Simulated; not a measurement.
Starting cell, SrHfO3 (cubic perovskite):

```yaml
crystal:
  lattice:
    - [8.13648, 0.00000, 0.00000]
    - [4.06824, 4.06824, 0.00000]
    - [4.06824, 0.00000, 4.06824]
  atoms:
    - { symbol: Sr, position: [0.75000, 0.50000, 0.50000] }
    - { symbol: Sr, position: [0.25000, 0.50000, 0.50000] }
    - { symbol: Hf, position: [0.00000, 0.00000, 0.00000] }
    - { symbol: Hf, position: [0.50000, 0.00000, 0.00000] }
    - { symbol: O, position: [0.75000, 0.50000, 0.00000] }
    - { symbol: O, position: [0.25000, 0.50000, 0.00000] }
    - { symbol: O, position: [0.25000, 0.00000, 0.00000] }
    - { symbol: O, position: [0.75000, 0.00000, 0.00000] }
    - { symbol: O, position: [0.75000, 0.00000, 0.50000] }
    - { symbol: O, position: [0.25000, 0.00000, 0.50000] }
```

A phonon eigenvector at R = (0.5, 0.5, 0.5) is frozen into this cell: atom i moves by Q times the vector below, so Q is the largest atomic displacement, in Å. The cell is held. It is one choice among 3 degenerate patterns. (q is in reciprocal vectors of the primitive cell; the cell shown is doubled to hold the pattern.)

```json
[
 {"atom": "O5", "x": "0.000", "y": "0.000", "z": "-1.000"},
 {"atom": "O6", "x": "0.000", "y": "0.000", "z": "1.000"},
 {"atom": "O9", "x": "0.000", "y": "1.000", "z": "0.000"},
 {"atom": "O10", "x": "0.000", "y": "-1.000", "z": "0.000"}
]
```

Atoms not listed stay in place.

Level of theory: LDA (plane waves to 420 eV, PAW, scalar-relativistic). k mesh 8×8×8 (Γ-centred), Fermi-Dirac smearing 0.05 eV. Spin-orbit coupling is left out, though Hf is heavy. SrHfO3 is run without spin polarisation. SrHfO3 was relaxed with its symmetry unable to fall.

```tsv
Q (Å)	−dE/dQ from forces (eV/Å)
-0.660	5.244
-0.550	2.098
-0.440	0.028
-0.330	-1.066
-0.220	-1.290
-0.110	-0.836
0.000	0.000
0.110	0.836
0.220	1.290
0.330	1.066
0.440	-0.028
0.550	-2.098
0.660	-5.244
```

### Question
What harmonic wavenumber does the curvature at Q = 0 give?

### Answer
186i cm⁻¹. E″ = -8.18 eV/Å², M = Σ mᵢ|uᵢ|² = 64.0 u, ν̃ = 521.5·√(|E″|/M), imaginary since E″ < 0.

(For displaced atoms, the force is minus the slope of the energy, and its curvature is a force constant, which sets phonon frequencies.)
